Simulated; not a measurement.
# Li₂Pt

Computed with an electronic-structure code (plane waves, PAW, 500 eV cutoff): r²SCAN, scalar-relativistic, no spin polarisation, 10×10×12 k-mesh, Gaussian smearing of 0.05 eV; PAW files: the program's generated set soft_2.

```
Li Pt
1.0
     4.16373    0.00000    0.00000
    -2.08186    3.60589    0.00000
     0.00000    0.00000    2.66345
Li Pt
2 1
Direct
  0.33333 0.66667 0.50000
  0.66667 0.33333 0.50000
  0.00000 0.00000 0.00000
```

The chain of runs began from a cell as deposited in COD, expanded in volume.

The cell is relaxed to zero pressure at this level.

The cell has space group P6/mmm (read at 0.01 Å). In it the stress is 0.06, 0.06, 0.01, 0.00, 0.00, 0.00 GPa and the largest force component 0.000 eV/Å. Each change below starts from this cell, without further relaxation. Stress is in GPa, positive in compression, in the order xx, yy, zz, yz, xz, xy; energies are counted from the cell above and are free energies with the smearing's entropy, which match forces and stress in a metal.

Q: What happens when atom 2 (Li) is moved by 0.12 Å along x?

A: The energy changes by 28.2 meV per cell, and the force on it along the shift is -0.471 eV/Å (−F/u = 3.93 eV/Å²). Stress: 0.42, 0.23, 0.14, 0.00, 0.00, 0.93.
```
atom  Fx (eV/Å)      Fy     Fz
 Li1      0.285   0.027  0.000
 Li2     -0.471  -0.002  0.000
 Pt3      0.187  -0.025  0.000
```
In a harmonic crystal the energy would rise by −½F·u = ½ × 3.93 × 0.12² eV = 28.3 meV, which matches.

Q: What stress follows from an engineering strain of 3 % in xy, atoms carried along?

A: 0.21, 0.13, -0.13, 0.00, 0.00, -1.14 GPa; the energy changes by 4.3 meV per cell.
```tsv
atom	Fx (eV/Å)	Fy	Fz
Li1	-0.059	0.000	0.000
Li2	0.059	0.000	0.000
Pt3	0.000	0.000	0.000
```
The change of the stress over the strain gives a clamped-atom stiffness of about 38 GPa for this component.
In a harmonic crystal the energy would rise by V(½Cε² − σ₀ε), with σ₀ the stress of the unstrained cell, = 4.2 meV, which matches.

Q: All atoms and the cell are disturbed at random:
```
CELL_PARAMETERS angstrom
4.20749 0.00690 -0.02406
-2.09777 3.57572 0.00635
-0.01539 -0.00420 2.71483
ATOMIC_POSITIONS crystal
Li 0.28406 0.68589 0.45070
Li 0.64909 0.35318 0.58884
Pt 0.06685 0.96093 0.96046
```
Give the energy change, the stress and the forces.

A: 717.1 meV per cell; stress 10.53, 7.18, 5.07, -0.22, -0.53, -1.88 GPa.
```
atom  Fx (eV/Å)      Fy      Fz
 Li1      2.056  -1.133  -0.057
 Li2      0.336  -0.121  -0.251
 Pt3     -2.392   1.254   0.309
```

These numbers lack spin–orbit coupling.

Run times: 4 timed runs behind this (r2SCAN single point; inputs of 3 atoms) took 6.5 to 18 s of wall time each, on 4 threads of Arm Neoverse V2. Launch command: `dft run input.yaml --threads 4 --pin off --max-ram 7168MiB --backend cpu --events-out ev --progress --plain --runs-dir out`. The hosts were shared with other jobs. The program was a development build.
